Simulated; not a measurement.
LaGaHO2:
```
CELL_PARAMETERS angstrom
      4.15107     0.00000     0.00000
      0.00000     4.15107     0.00000
      0.00000     0.00000     3.54520
ATOMIC_POSITIONS crystal
  La 0.50000 0.50000 0.50000
  Ga 0.00000 0.00000 0.00000
  O  0.50000 0.00000 0.00000
  O  0.00000 0.50000 0.00000
  H  0.00000 0.00000 0.50000
```

Relaxed with PBE. Special points in fractions of this cell's reciprocal vectors: Γ (0.000, 0.000, 0.000); X (0.000, 0.500, 0.000); M (0.500, 0.500, 0.000); Z (0.000, 0.000, 0.500); R (0.000, 0.500, 0.500); A (0.500, 0.500, 0.500).

**Question.** List the band energies nearest the Fermi level at these points for the unnamed program at the PBE level (PAW).

**Answer.** In eV from the Fermi level; about four levels below and three above (degenerate sets whole), none deeper than 8.9 eV; points with the same levels are listed once.

| k | below | above |
|---|---|---|
| Γ | -4.67 -4.43 -4.43 -0.79 | 0.82 0.88 0.88 |
| X | -4.81 -4.66 -3.71 -0.63 | 0.73 0.93 0.94 0.95 |
| M | -5.28 -5.28 -4.29 -4.12 -3.46 | 0.52 0.61 0.61 |
| Z | -4.95 -4.95 -3.74 -3.09 | 0.69 0.69 0.74 |
| R | -6.24 -6.08 -4.78 -4.22 | 0.51 0.65 0.71 |
| A | -4.89 -4.89 -4.13 -4.05 | 0.77 0.95 0.95 |

Space group P4/mmm. The start of the workflow was typed in or built on a structure type; neither database checked (COD, Materials Project) lists it. Its standing as an ambient phase is unchecked. Symmetry was held in the PBE relaxation; its stability against distortions is not shown here. With an odd number of electrons in the cell and no spin polarisation, the count alone makes it a metal. Spin–orbit coupling is left out wherever it is not named.

Potentials: the earlier of the program's two PAW sets.
